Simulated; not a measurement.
ZrSi₂ (C49 type, space group Cmcm)

```xyz
6
Lattice="1.8443 -7.4292 0.0000 1.8443 7.4292 0.0000 0.0000 0.0000 3.6668" Properties=species:S:1:pos:R:3 pbc="T T T"
Si     1.8443    -6.6606     2.7501
Si     1.8443     6.6606     0.9167
Si     1.8443     3.7175     2.7501
Si     1.8443    -3.7175     0.9167
Zr     1.8443    -1.5726     2.7501
Zr     1.8443     1.5726     0.9167
```

The slice is a (110) plane (indices of the conventional cell) through the point (0.052, 0.948, 0.250) (fractional), spanned by u = [001] and v = [100] in vectors of this cell: u (3.67 Å) and v (7.65 Å, at 90° to u). It covers one period; positions are fractions (u, v).

The numbers are results of r2SCAN (plane waves to 500 eV, PAW, scalar-relativistic), not measurements. k mesh 13×13×13. These are valence fields of a PAW run, semicore shells included where kept as valence: close to a nucleus they are smooth pseudo fields. Relaxed ZrSi2 has the space group of a phase filed in the COD or a table of measured cells, and wasn't matched to it further. ZrSi2 is run without spin polarisation. ZrSi2 was relaxed with its symmetry unable to fall.

Q: Predict the map of the valence electron density on the slice.

A: 
```
|447799999988888899999977|
|889999999999889999999999|
|889999999999889999999999|
|778888999988668899998888|
|667788999988668899998877|
|666677999999889999997766|
|666677889999999999887766|
|776666777777887777776666|
|777766555555665555556677|
|777766555544444455556677|
|887777665555555555667777|
|888888777766666677778888|
|888888888888888888888888|
|888888999999889999998888|
|777788889999999999888877|
|556677889999999999887766|
|444455778899999988775544|
|333344557788888877554433|
|444444556666776666554444|
|666666555566666655556666|
|888877776655555566777788|
|889999887766556677889999|
|557799998866666688999977|
|005599998877667788999955|
```
Scale: ten equal steps from -1.45 (start of '0') to -0.35 (end of '9'), in the order '0123456789'. Values: log₁₀ of the valence density in e/Å³. The map has 12 points along u (two characters each, u = 0 at the left) and 24 along v (v = 0 in the bottom row). The scale is logarithmic, as a density can span decades between atoms and voids.
